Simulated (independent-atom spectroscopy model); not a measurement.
Model calculation of the angle-resolved photoelectron peak ratio of a uniform film on a substrate, with effective attenuation lengths from TPP-2M inelastic mean free paths (nominal band gaps) corrected for elastic scattering by the single-scattering albedo, Dirac-Hartree-Slater cross sections, magic-angle geometry in the dipole approximation. Angles are from the surface normal. Film Ru (11.24 g/cm³) on MgO (3.58 g/cm³), photon energy 1253.6 eV, peaks Ru 3d5/2 (film) and O 1s (substrate).

Attenuation lengths: 1.11 nm for the film peak in the film, 0.869 nm for the substrate peak in the film and 1.59 nm in the substrate.

Question: The model is R = R∞·[1 − exp(−d/(L_f cos θ))]/exp(−d/(L_s cos θ)), with L_f and L_s the lengths of the film and substrate peaks in the film, and R∞ = 2.246 the ratio of the two bulk signals. How thick is the film?

```csv
emission angle (°),film/substrate ratio
0,35.8
10,37.5
20,43.7
30,57.7
40,91.1
45,126
50,192
```

Answer: d = 2.5 nm. At normal emission 1 − exp(−d/L_f) = 0.896 and exp(−d/L_s) = 0.0562, which gives R ≈ 35.8.
